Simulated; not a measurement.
SnS (space group Pnma)

```xyz
8
Lattice="10.9818 0.0000 0.0000 0.0000 3.9543 0.0000 0.0000 0.0000 4.1838" Properties=species:S:1:pos:R:3 pbc="T T T"
Sn     1.2946     2.9657     3.7295
Sn     9.6872     0.9886     0.4543
Sn     4.1963     0.9886     1.6376
Sn     6.7855     2.9657     2.5462
S      9.3769     2.9657     2.1990
S      1.6049     0.9886     1.9847
S      7.0958     0.9886     0.1071
S      3.8860     2.9657     4.0766
```

The atoms are displaced by Q × the pattern below (from a DFPT mode at Γ, largest move 1; Q in Å), at fixed cell.

```csv
atom,x,y,z
Sn1,-0.907,0.000,-0.421
Sn2,0.907,0.000,0.421
Sn3,-0.907,0.000,0.421
Sn4,0.907,0.000,-0.421
S5,0.801,0.000,0.130
S6,-0.801,0.000,-0.130
S7,0.801,0.000,-0.130
S8,-0.801,0.000,0.130
```

All values below come from LDA (plane waves to 420 eV, PAW, scalar-relativistic). k mesh 3×8×8 (Γ-centred), Fermi-Dirac smearing 0.05 eV. Energies are smeared free energies. SnS was relaxed with its symmetry unable to fall. The zero of ΔE is the undisplaced structure.

```tsv
Q (Å)	ΔE (meV/cell)
-0.280	446
-0.187	185
-0.093	44
0.000	0
0.093	44
0.187	185
0.280	446
```

Task: Which DFPT wavenumber at Γ belongs to this mode?
(A) 163 cm⁻¹
(B) 70 cm⁻¹
(C) 227 cm⁻¹
(D) 209 cm⁻¹

Result: B, 70 cm⁻¹. The curvature of the scan gives 70 cm⁻¹

(For displaced atoms, the force is minus the slope of the energy, and its curvature is a force constant, which sets phonon frequencies.)
